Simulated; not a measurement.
**CdSe with Be replacing Cd: gradients before and after relaxing the atoms**

Start: a supercell of CdSe (wurtzite type, P6_3mc) built from a structure deposited in the COD (the entry's cell lengths or inner coordinates differ somewhat from later room-temperature determinations), with all atoms left at the host's positions.

```
Be Cd Se
1.0
    12.90000    0.00000    0.00000
    -4.30000    7.44782    0.00000
     0.00000    0.00000   14.04000
Be Cd Se
1 23 24
Direct
  0.11111 0.33333 0.00000
  0.11111 0.33333 0.50000
  0.11111 0.83333 0.00000
  0.11111 0.83333 0.50000
  0.44444 0.33333 0.00000
  0.44444 0.33333 0.50000
  0.44444 0.83333 0.00000
  0.44444 0.83333 0.50000
  0.77778 0.33333 0.00000
  0.77778 0.33333 0.50000
  0.77778 0.83333 0.00000
  0.77778 0.83333 0.50000
  0.22222 0.16667 0.25000
  0.22222 0.16667 0.75000
  0.22222 0.66667 0.25000
  0.22222 0.66667 0.75000
  0.55556 0.16667 0.25000
  0.55556 0.16667 0.75000
  0.55556 0.66667 0.25000
  0.55556 0.66667 0.75000
  0.88889 0.16667 0.25000
  0.88889 0.16667 0.75000
  0.88889 0.66667 0.25000
  0.88889 0.66667 0.75000
  0.11111 0.33333 0.19250
  0.11111 0.33333 0.69250
  0.11111 0.83333 0.19250
  0.11111 0.83333 0.69250
  0.44444 0.33333 0.19250
  0.44444 0.33333 0.69250
  0.44444 0.83333 0.19250
  0.44444 0.83333 0.69250
  0.77778 0.33333 0.19250
  0.77778 0.33333 0.69250
  0.77778 0.83333 0.19250
  0.77778 0.83333 0.69250
  0.22222 0.16667 0.44250
  0.22222 0.16667 0.94250
  0.22222 0.66667 0.44250
  0.22222 0.66667 0.94250
  0.55556 0.16667 0.44250
  0.55556 0.16667 0.94250
  0.55556 0.66667 0.44250
  0.55556 0.66667 0.94250
  0.88889 0.16667 0.44250
  0.88889 0.16667 0.94250
  0.88889 0.66667 0.44250
  0.88889 0.66667 0.94250
```

Atom numbers follow the list; atoms alike are taken as one site, whose name carries the number of the first.

All values are calculated (DFT, PBE, plane waves and PAW, scalar-relativistic, 420 eV cutoff, Γ-centred 2×3×2 k-points, Fermi–Dirac smearing 0.01 eV), not measured.

The largest force at the start is 1.6 eV/Å. Relaxing the ions at fixed cell moves them by 0.391 Å at most (atom 25, Se) and 0.125 Å rms.

```csv
site,atom,moved (Å),first shell before,first shell after,V_zz before (10²¹ V/m²),η before
Be,1,0.037,4 Se at 2.61–2.70 Å,4 Se at 2.28–2.31 Å,0.10,0.02
Cd3,3,0.018,4 Se at 2.61–2.70 Å,4 Se at 2.64–2.73 Å,2.98,0.03
Cd9,9,0.060,4 Se at 2.61–2.70 Å,4 Se at 2.65–2.69 Å,2.98,0.04
Cd14,14,0.175,4 Se at 2.61–2.70 Å,4 Se at 2.63–2.66 Å,3.05,0.01
Cd16,16,0.169,4 Se at 2.61–2.70 Å,4 Se at 2.63–2.66 Å,3.04,0.01
Cd22,22,0.164,4 Se at 2.61–2.70 Å,4 Se at 2.63–2.66 Å,3.02,0.01
Cd23,23,0.051,4 Se at 2.61–2.70 Å,4 Se at 2.64–2.65 Å,3.07,0.01
Cd24,24,0.024,4 Se at 2.61–2.70 Å,4 Se at 2.64–2.65 Å,2.99,0.00
Se25,25,0.391,"3 Cd at 2.61 Å, 1 Be at 2.70 Å","1 Be at 2.28 Å, 3 Cd at 2.66–2.67 Å",2.06,0.02
Se26,26,0.076,4 Cd at 2.61–2.70 Å,4 Cd at 2.63 Å,-1.66,0.01
Se28,28,0.063,4 Cd at 2.61–2.70 Å,4 Cd at 2.65–2.67 Å,-1.45,0.04
Se37,37,0.114,4 Cd at 2.61–2.70 Å,4 Cd at 2.64–2.66 Å,-1.45,0.01
Se39,39,0.114,4 Cd at 2.61–2.70 Å,4 Cd at 2.64–2.66 Å,-1.45,0.01
Se40,40,0.324,"3 Cd at 2.61–2.70 Å, 1 Be at 2.61 Å","1 Be at 2.30 Å, 3 Cd at 2.66–2.72 Å",4.41,0.50
Se45,45,0.126,4 Cd at 2.61–2.70 Å,4 Cd at 2.64–2.66 Å,-1.44,0.01
Se46,46,0.342,"1 Be at 2.61 Å, 3 Cd at 2.61–2.70 Å","1 Be at 2.28 Å, 3 Cd at 2.66–2.69 Å",4.41,0.47
```

Task: How do the gradients change?

Result: 

```
site  atom  V_zz after  η after  change of V_zz
  Be     1      -0.028     0.17           -0.13
 Cd3     3        3.73     0.77               –
 Cd9     9        2.16     0.40               –
Cd14    14       -1.46     0.89           -4.51
Cd16    16       -1.48     0.87               –
Cd22    22       -1.44     0.69               –
Cd23    23        0.18     0.92           -2.89
Cd24    24        1.29     0.18           -1.70
Se25    25        2.61     0.13           +0.55
Se26    26        2.76     0.22           +4.42
Se28    28        2.30     0.46           +3.75
Se37    37        2.95     0.20           +4.40
Se39    39        2.99     0.22           +4.44
Se40    40        2.76     0.16           -1.65
Se45    45        2.70     0.29           +4.14
Se46    46        2.23     0.28           -2.18
```

The largest change of V_zz along a kept axis is on Cd14, from 3.05 to -1.46. In per cent, |V_zz| changes by -94 to -57 on Cd, -49 to +27 on Se (all sites that start above 0.5, bar those whose gradient vanishes or changes sign or whose main axis turns by over 40°). Where |V_zz| stays above 0.1 and the axes keep their order, η moves most on Cd23, from 0.01 to 0.92. On Se46 V_xx and V_yy change places (or their axes turn by over 50°), so the two values of η hide a larger change. V_zz changes sign on Cd14 (axis turned by 36°), Se26 (same axis), Se37 (axis turned by 32°), Se39 (axis turned by 32°), Se28 (axis turned by 20°), Se45 (axis turned by 32°), Be (axis turned by 32°), Se47 (axis turned by 14°) and 3 more sites (not all in the table). On Cd16, Cd22, Cd9, Cd3, Cd17, Cd13, Cd15, Cd19 and 18 more sites (not all in the table) the largest principal value lies along another axis in the second run, so the two V_zz can't be compared directly. The table leaves out 32 of the 48 sites, with |V_zz| up to 4.41; their tensors move by 3.58 at most along any direction. The statements above cover all sites. The host's own positions weren't relaxed first, so part of the change far from the defect can be the host's relaxation.

The defect repeats with the cell of 48 atoms, so it feels its images: sites between two images don't show the values beside a lone defect, and zeros or small values of η there can come from the images' arrangement. Cd and Se carry a gradient in the pure host already, so the values there aren't the defect's effect alone. Without spin–orbit coupling (the program notes it for Cd) the gradients can shift by some per cent, and by up to a factor of two, as the program warns. With a gap of 0.7 eV on this mesh, small gradients can still move by 0.1 × 10²¹ V/m² or more as the k-mesh gets denser.
Before: The neighbours have not yet relaxed around the defect (largest force 1.6 eV/Å), so a real crystal will differ.

Cost: of two timed runs behind this (inputs of 48 atoms), the shorter took 87 s of wall time and the longer 5.8 min, on 4 threads of AMD EPYC 9R45 (Zen 5). Launch command: `dft run input.yaml --threads 4 --pin off --max-ram 10240MiB --backend cpu --events-out ev --progress --plain --runs-dir out`. The machines were shared, so the times are rough. The program was a development build.
